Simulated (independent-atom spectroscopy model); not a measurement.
X-ray reflectivity of TiN / MoSe₂ / LiNbO₃ / GaN

Simulated: specular X-ray reflectivity by Parratt recursion with Névot-Croce roughness and Henke factors; no beam divergence or background; θ is the grazing angle of incidence, not 2θ. Photon energy 6930.3 eV; layers from the top.

| layer | density (g/cm³) | thickness (nm) | roughness of its top (nm) |
| --- | --- | --- | --- |
| TiN | 4.92 | 3.53 | 0.31 |
| MoSe₂ | 6.89 | 48.4 | 0.71 |
| LiNbO₃ | 4.12 | 23.1 | 0.19 |
| GaN | 6.15 | substrate | 0.68 |

```tsv
θ (°)	log₁₀ R
0.07	-0.01
0.09	-0.02
0.11	-0.02
0.13	-0.02
0.15	-0.03
0.17	-0.03
0.19	-0.04
0.21	-0.04
0.23	-0.05
0.25	-0.05
0.27	-0.06
0.29	-0.07
0.31	-0.08
0.33	-0.09
0.35	-0.11
0.37	-0.14
0.39	-0.20
0.41	-0.36
0.43	-0.66
0.45	-1.01
0.47	-1.03
0.49	-1.28
0.51	-1.60
0.53	-1.48
0.55	-1.70
0.57	-2.00
0.59	-2.07
0.61	-1.75
0.63	-2.21
0.65	-2.67
0.67	-2.02
0.69	-2.28
0.71	-2.90
0.73	-2.67
0.75	-2.60
0.77	-2.45
0.79	-2.73
0.81	-3.58
0.83	-2.53
0.85	-2.46
0.87	-3.17
0.89	-3.22
0.91	-2.76
0.93	-2.83
0.95	-2.94
0.97	-3.20
0.99	-3.38
1.01	-2.80
1.03	-2.73
1.05	-3.28
```

The reflectivity stays below one half from 0.41° on. Away from its ends the grid shows 7 minima deeper than 0.02 in log₁₀ R, and log₁₀ R is -3.3 at 1.05°. Above the critical angle this step would barely resolve the fastest fringes.
